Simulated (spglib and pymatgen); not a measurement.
## TiO2 structure problem

An unreduced description of a crystal follows.

```cif
data_O8Ti4
_chemical_formula_sum 'O8 Ti4'
_space_group_name_H-M_alt 'P 1'
_space_group_IT_number 1
_cell_length_a 6.84816
_cell_length_b 5.04099
_cell_length_c 4.81270
_cell_angle_alpha 99.856
_cell_angle_beta 134.650
_cell_angle_gamma 83.091
loop_
_space_group_symop_operation_xyz
  'x, y, z'
loop_
_atom_site_label
_atom_site_type_symbol
_atom_site_fract_x
_atom_site_fract_y
_atom_site_fract_z
_atom_site_occupancy
O1 O 0.61582 0.77627 0.36944 1
O2 O 0.05042 0.66106 0.42252 1
O3 O 0.11582 0.34273 0.97872 1
O4 O 0.63108 0.27627 0.38470 1
O5 O 0.13108 0.84273 0.99398 1
O6 O 0.69648 0.95794 0.94090 1
O7 O 0.19648 0.16106 0.56858 1
O8 O 0.55042 0.45794 0.79484 1
Ti1 Ti 0.82064 0.59635 0.85146 1
Ti2 Ti 0.42626 0.09635 0.45708 1
Ti3 Ti 0.92626 0.02265 0.51196 1
Ti4 Ti 0.32064 0.52265 0.90634 1
```

Problem. Reduce this cell to its standard setting and name the space group.

Solution. Monoclinic, point group 2/m, Pearson symbol mP12; the primitive cell holds 12 atoms. Sites, in one of the equivalent choices of origin:

Space group P2₁/c (No. 14); a = 4.8127 Å, b = 4.8719 Å, c = 5.0410 Å, α = γ = 90.00°, β = 99.86°

| atom | site | symmetry | x | y | z |
|---|---|---|---|---|---|
| Ti | 4e | 1 | 0.2774 | 0.0528 | 0.2131 |
| O | 4e | 1 | 0.5546 | 0.2576 | 0.0332 |
| O | 4e | 1 | 0.0638 | 0.3230 | 0.3516 |

The structure is the DFT-relaxed one (GGA, GGA+U or r2SCAN) of Materials Project entry mp-430. Worked out with spglib and pymatgen to 0.01 Å.
